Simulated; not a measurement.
A starting guess for ReS₂:

```xyz
3
Lattice="1.5929 0.9196 6.1674 -1.5929 0.9196 6.1674 0.0000 -1.8393 6.1674" Properties=species:S:1:pos:R:3 pbc="T T T"
Re     0.0000     0.0000     0.0000
S      0.0000     0.0000    13.9191
S      0.0000     0.0000    10.7497
```

Q: What pressure and largest force component does PBE+D3(BJ) (plane waves, PAW) find here?

A: -6.4 GPa and 0.51 eV/Å.

Q: Cell and atoms are relaxed under the start's symmetry. What changes?

A: The volume shrinks by 7.9 % and the energy changes by -20 meV/atom; space group R3m. Structure at the end of this first relaxation, on a coarse k-mesh:
```xyz
3
Lattice="1.5385 0.8882 6.0907 -1.5385 0.8882 6.0907 0.0000 -1.7765 6.0907" Properties=species:S:1:pos:R:3 pbc="T T T"
Re     0.0000     0.0000     0.0044
S      0.0000     0.0000    13.8000
S      0.0000     0.0000    10.5579
```

A made-up cell: these elements were put on the sites of a structure type; neither database checked (COD, Materials Project) lists it. Its standing as an ambient phase is unchecked. Symmetry was held in the PBE+D3(BJ) relaxation; whether a distortion lowers the energy is not shown. The run is not spin-polarised. Scalar-relativistic: spin–orbit coupling is off unless named, which matters more the heavier the elements.

Potentials: the earlier of the program's two PAW sets.
